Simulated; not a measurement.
A plane-wave DFT run (scalar-relativistic PAW potentials unless the input names others): input and command.

```yaml
crystal:
  lattice:
    - [3.6945619919, 0.0, 0.0]
    - [-1.8472809959, 3.1995845408, 0.0]
    - [0.0, 0.0, 3.4332061047]
  atoms:
    - { symbol: Hf, position: [1.0, 1.0, 0.0] }
    - { symbol: Be, position: [0.3333333333, 0.6666666667, 0.5] }
    - { symbol: Be, position: [0.6666666667, 0.3333333333, 0.5] }
    - { symbol: H, position: [0.3333333333, 0.6666666667, 0.0] }
    - { symbol: H, position: [0.6666666667, 0.3333333333, 0.0] }
basis:
  ecutwfc: 420
kpoints:
  mp_grid: { grid: [12, 12, 8] }
hamiltonian:
  xc: pbe
  pseudopotentials: { kind: nc }
scf:
  occupations: { method: gaussian, width: 0.02 }
  max_iter: 60
output:
  forces: true
  eigenvalues: true
  stress: true
magnetization:
  spin_polarized: true
  spin_orbit: true
```

```bash
dft run input.yaml --threads 2 --pin off --max-ram 5120MiB --backend cpu --events-out ev --progress --plain --runs-dir out
```

Q: What will the program do with this input?

A: The program refuses it, because of spin-orbit coupling on scalar files and without noncollinear: true (magnetization: not typed → {"spin_polarized": true, "spin_orbit": true}; hamiltonian.pseudopotentials: not typed → {"kind": "nc"}). Without those keys it is accepted.

Abridged log:
```
Error: 2 input errors — fix all and re-run
  1. inconsistent input (magnetization.spin_orbit, magnetization.noncollinear): true requires noncollinear: true — spin–orbit coupling acts on 2-spinor wavefunctions; set both flags
  2. inconsistent input (magnetization.spin_orbit, hamiltonian.pseudopotentials.kind): true requires a fully-relativistic hamiltonian.pseudopotentials.kind (nc_fr or paw_fr), or kind: all_electron without datasets and paw, which then solves Dirac's equation on LAPW. paw_fr resolves this project's PAW files (source: dft) by j as it reads them
```